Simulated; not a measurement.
GeTe:
```
CELL_PARAMETERS angstrom
      2.10896     1.21761     3.68761
     -2.10896     1.21761     3.68761
      0.00000    -2.43521     3.68761
ATOMIC_POSITIONS crystal
  Ge 0.00682 0.00682 0.00682
  Te 0.47218 0.47218 0.47218
```

Relaxed with PBE+D3(BJ). Special points in fractions of this cell's reciprocal vectors: Γ (0.000, 0.000, 0.000); T (0.500, 0.500, 0.500); H2 (0.761, 0.239, 0.500); H0 (0.500, -0.239, 0.239); L (0.500, 0.000, 0.000); S0 (0.370, -0.370, 0.000); S2 (0.630, 0.000, 0.370); F (0.500, 0.000, 0.500).

**Question.** List the band energies nearest the valence-band maximum at these points for PBE+D3(BJ) with spin–orbit coupling in a plane-wave PAW code.

**Answer.** In eV from the valence-band maximum; about four levels below and three above (degenerate sets whole), none deeper than 8.9 eV; points with the same levels are listed once.

```tsv
k	below	above
Γ	-1.58 -1.58 -1.45 -1.45	2.38 2.38 3.02 3.02
T	-1.19 -1.19 -0.44 -0.44	0.77 0.77 0.94 0.94
H2	-4.53 -4.38 -0.88 -0.77	1.22 1.22 4.91
L	-1.72 -1.72 -0.34 -0.34	0.43 0.43 0.70 0.70
S0	-3.20 -2.94 -2.62 -2.42	2.79 3.13 3.30
F	-3.58 -3.58 -3.22 -3.22	2.13 2.13 4.94 4.94
```

Space group R3m. Symmetry was held in the PBE+D3(BJ) relaxation; of distortions, only those at the zone centre were tested.

Potentials: the later of the program's two PAW sets.
